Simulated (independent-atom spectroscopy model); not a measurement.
Simulated for a thin foil from relativistic binary-encounter-Bethe cross sections with tabulated yields, Coster-Kronig feeding and branching; no absorption or detector response. Only a fixed set of main lines is modelled (Kα, Kβ; from Sc Lℓ, Lη, Lα, Lβ1-4,6,15, Lγ1-3; from Gd Mα and Mβ, which are rough), and Siegbahn partners within 80 eV are merged at their weighted mean. Lines under 0.5 % are left out. Conditions: 100 keV beam, spectrum up to 10 keV.

Question: Every element of the compound shows at least one peak. Which elements are present, and in what ratio?

| energy (keV) | relative intensity |
| --- | --- |
| 0.743 | 4.0 |
| 0.760 | 1.0 |
| 0.851 | 54.2 |
| 0.868 | 14.9 |
| 0.940 | 2.9 |
| 1.740 | 100.0 |
| 1.836 | 2.8 |
| 4.121 | 2.0 |
| 4.529 | 0.61 |
| 4.649 | 50.4 |
| 5.042 | 22.2 |
| 5.062 | 3.4 |
| 5.143 | 5.2 |
| 5.384 | 8.2 |
| 5.792 | 3.7 |
| 6.069 | 2.0 |
| 7.472 | 50.7 |
| 8.265 | 6.9 |

In this model the signal per atom, relative to the largest, is 1.00 for the peak at 0.851, 0.923 for the peak at 1.740, 0.931 for the peak at 4.649.

Answer: LaSi₂Ni. Assignments: 0.743 Ni Lℓ, 0.760 Ni Lη, 0.851 Ni Lα1,2, 0.868 Ni Lβ1, 0.940 Ni Lβ3,4, 1.740 Si Kα1,2, 1.836 Si Kβ1,3, 4.121 La Lℓ, 4.529 La Lη, 4.649 La Lα1,2, 5.042 La Lβ1, 5.062 La Lβ4, 5.143 La Lβ3, 5.384 La Lβ2,15, 5.792 La Lγ1, 6.069 La Lγ2,3, 7.472 Ni Kα1,2, 8.265 Ni Kβ1,3. Intensity over signal per atom gives Ni 54.2/1.00 ≈ 54, Si 100.0/0.923 ≈ 110, La 50.4/0.931 ≈ 54, in the ratio 1 : 2 : 1.
